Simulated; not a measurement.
Data:

CuI:
```cif
data_Cu4I4
_chemical_formula_sum 'Cu4 I4'
_space_group_name_H-M_alt 'F-43m'
_space_group_IT_number 216
_space_group_name_Hall 'F -4 2 3'
_cell_length_a 5.86116
_cell_length_b 5.86116
_cell_length_c 5.86116
_cell_angle_alpha 90.000
_cell_angle_beta 90.000
_cell_angle_gamma 90.000
loop_
_atom_site_label
_atom_site_type_symbol
_atom_site_symmetry_multiplicity
_atom_site_Wyckoff_symbol
_atom_site_fract_x
_atom_site_fract_y
_atom_site_fract_z
_atom_site_occupancy
Cu1 Cu 4 c 0.25000 0.25000 0.25000 1
I1 I 4 a 0.00000 0.00000 0.00000 1
```
(The calculation used a cell of 2 atoms; values per cell refer to that cell.)

This is the LDA-relaxed structure.

**Question.** All from plane-wave PAW LDA, unless another level is named. Estimate the electronic dielectric constant ε∞ (DFPT).

**Answer.** 6.82.

**Question.** What about the static dielectric constant ε0 (ions relaxed, cell fixed)?

**Answer.** 7.70.

The LDA relaxation kept the symmetry of its start; phonons on a q-mesh show no instability. The run is not spin-polarised. Spin–orbit coupling is left out wherever it is not named.

Potentials: the earlier of the program's two PAW sets. The files were generated under PBE; for other functionals the program regenerates the frozen cores, and for LDA and PBEsol the local potential too.
